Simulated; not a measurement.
Be:
```cif
data_Be
_chemical_formula_sum 'Be1'
_space_group_name_H-M_alt 'P 1'
_space_group_IT_number 1
_cell_length_a 2.13139
_cell_length_b 2.13139
_cell_length_c 2.13139
_cell_angle_alpha 109.471
_cell_angle_beta 109.471
_cell_angle_gamma 109.471
loop_
_space_group_symop_operation_xyz
  'x, y, z'
loop_
_atom_site_label
_atom_site_type_symbol
_atom_site_fract_x
_atom_site_fract_y
_atom_site_fract_z
_atom_site_occupancy
Be1 Be 0.00000 0.00000 0.00000 1
```

Relaxed with plane-wave PAW LDA. Indices refer to the conventional cell of Im-3m, a = 2.4611 Å, b = 2.4611 Å, c = 2.4611 Å, α = 90.00°, β = 90.00°, γ = 90.00°.

### Question
Simulate the powder diffraction pattern (neutron, λ = 1.5401 Å; lines above 1 %) up to 2θ = 90°.

### Answer
Simulated powder pattern, neutron, λ = 1.5401 Å (kinematic, ideal powder, no thermal factors, coherent scattering alone; the 30 strongest lines at most, above 1 %, up to 2θ = 90°):

```json
[
 {"2θ (°)": "52.53", "d (Å)": "1.740", "I/Imax (%)": "100", "hkl": "(110)"},
 {"2θ (°)": "77.48", "d (Å)": "1.231", "I/Imax (%)": "29", "hkl": "(200)"}
]
```

The workflow started from a Materials Project entry (that database holds measured and hypothetical structures alike); the Crystallography Open Database copy checked does not list it. It is not the phase usual at ambient conditions (space group No. 194). The cell was relaxed with LDA under the symmetry of its start; its stability against distortions is not shown here.

Potentials: the earlier of the program's two PAW sets. The files were generated under PBE; for other functionals the program regenerates the frozen cores, and for LDA and PBEsol the local potential too.
